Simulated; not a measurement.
A starting guess for ZrSi2:

```xyz
3
Lattice="-1.7042 1.7042 4.1712 1.7042 -1.7042 4.1712 1.7042 1.7042 -4.1712" Properties=species:S:1:pos:R:3 pbc="T T T"
Zr     0.0000     0.0000     0.0000
Si     0.0000     0.0000     2.7972
Si     0.0000     0.0000     5.5452
```

### Question
What pressure and largest force component does PBE in a plane-wave PAW code find here?

### Answer
7.5 GPa and 0.57 eV/Å.

### Question
Cell and atoms are relaxed under the start's symmetry. What changes?

### Answer
The volume grows by 2.3 % and the energy changes by -124 meV/atom; space group I4/mmm. Structure at the end of this first relaxation, on a coarse k-mesh:
```xyz
3
Lattice="-1.6448 1.6448 4.5799 1.6448 -1.6448 4.5799 1.6448 1.6448 -4.5799" Properties=species:S:1:pos:R:3 pbc="T T T"
Zr     0.0000     0.0000     0.0000
Si     0.0000     0.0000     2.8397
Si     0.0000     0.0000     6.3201
```

A made-up cell: these elements were put on the sites of a structure type; neither database checked (COD, Materials Project) lists it. COD files the formula under space group No. 63, so this cell is another polymorph or a model. Its standing as an ambient phase is unchecked. The PBE relaxation kept the symmetry of its start; whether a distortion lowers the energy is not shown. The run is not spin-polarised.

Potentials: the later of the program's two PAW sets.
